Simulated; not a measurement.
## A decomposition energy, worked out: CdBr

The calculation used DFT PBE, scalar-relativistic, plane waves, PAW. All cells share a 420 eV cutoff and Γ-centred k meshes spaced at most about 0.3 Å⁻¹ (about 0.25 or finer for metals, 2π included). No spin polarisation.

Formation energies are uncorrected and refer to the elements' standard structures at the same level. The references include crystalline Br.

All energies are static (0 K, no zero-point motion). Weakly bound directions are ill-defined at this level, which has no dispersion term (CdBr2 R-3m). In CdBr Pm-3m an odd number of electrons in the primitive cell allows no gap without spin; a larger cell or a magnetic state could open one. The reference form of Br is held partly by dispersion forces, which this level lacks.

A trial structure of CdBr (reached from: VPt type (P4/mmm), changed on relaxing; relaxed: space group Pm-3m (No. 221), a = 3.766 Å) has a formation energy of -0.205 eV/atom. At its composition the lowest mixture among the elements and 1 reference phase computed alike (others may be missing) consists of these:

```json
{"phase": "Cd (solid)", "source": "element", "ΔE_f (eV/atom)": "-0.003"}
{"phase": "CdBr2 (R-3m)", "source": "Materials Project", "ΔE_f (eV/atom)": "-0.887"}
```

The lowest database cell of Cd (-0.003) lies slightly below the reference, hence the non-zero entry.

Question: Write the balanced decomposition and find its energy per atom, per formula unit and per mole of formula units.

Answer: Balancing Cd and Br gives 2 CdBr → Cd + CdBr2. The left side holds 4 atoms, and the products take 1/4 (Cd) and 3/4 (CdBr2) of them. The mixture therefore lies at 1/4 × (-0.003) + 3/4 × (-0.887) = -0.666 eV/atom. The reaction energy is -0.666 − (-0.205) = -0.461 eV/atom. Times 2 atoms that is -0.922 eV per CdBr, and times 96.485 it is -89 kJ per mole of CdBr. Decomposition is downhill, so the trial structure is unstable against this mixture.
